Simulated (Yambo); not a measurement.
SiO2 (space group Fd-3m, No. 227); a = 5.2317 Å, b = 5.2317 Å, c = 5.2317 Å, α = 60.00°, β = 60.00°, γ = 60.00°. With the G0W0 scissor the direct gap on the mesh is 8.48 eV.

Question: Does this run resolve the lowest exciton, and if so, what are its energy and binding? (Yambo, PBEsol bands; 8×8×8 mesh, 8 valence and 1 conduction bands, static screening with 53 bands and a 3 Ry block, scissor 2.90 eV, Tamm-Dancoff.)

Answer: The mesh holds a bound state, but the numbers are provisional. These are vertical excitations (zero momentum). The lowest state lies at 7.28 eV (dark for light along x, 3 states within 2 meV), the direct quasiparticle gap on this mesh at 8.48 eV. Its binding energy, counted from that gap, is 1.20 eV; it spreads over about 47 k points of the mesh. Convergence with the mesh was not shown. The first optically allowed state is at 8.19 eV. The scissor comes from a G0W0 run whose convergence isn't established. 

Geometry of the Materials Project entry, not relaxed at this level.

This is not the ordinary phase of the substance.
